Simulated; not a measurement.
LaPd3:
```
CELL_PARAMETERS angstrom
      4.23053     0.00000     0.00000
      0.00000     4.23053     0.00000
      0.00000     0.00000     4.23053
ATOMIC_POSITIONS crystal
  La 0.00000 0.00000 0.00000
  Pd 0.00000 0.50000 0.50000
  Pd 0.50000 0.00000 0.50000
  Pd 0.50000 0.50000 0.00000
```

Relaxed with PBE. Special points in fractions of this cell's reciprocal vectors: Γ (0.000, 0.000, 0.000); X (0.000, 0.500, 0.000); M (0.500, 0.500, 0.000); R (0.500, 0.500, 0.500).

Question: List the band energies nearest the Fermi level at these points for plane-wave PAW PBE.

Answer: In eV from the Fermi level; about four levels below and three above (degenerate sets whole), none deeper than 8.9 eV; points with the same levels are listed once.

```tsv
k	below	above
Γ	-0.90 -0.47 -0.47 -0.47	2.50 2.50 2.50
X	-1.51 -1.33 -1.21 -0.47	1.92 1.92 2.46
M	-1.86 -1.86 -1.54 -0.69	1.88 1.88 2.82 2.82
R	-2.20 -2.20 -0.76 -0.76 -0.76	0.28 2.09 2.09 2.09
```

Space group Pm-3m (Cu3Au type). The workflow started from an entry of the Crystallography Open Database (COD). Whether it is the stable phase at ambient conditions was not checked. The PBE relaxation kept the symmetry of its start; its stability against distortions is not shown here. No spin polarisation was allowed. Scalar-relativistic: spin–orbit coupling is off unless named, which matters more the heavier the elements.

Potentials: the later of the program's two PAW sets.
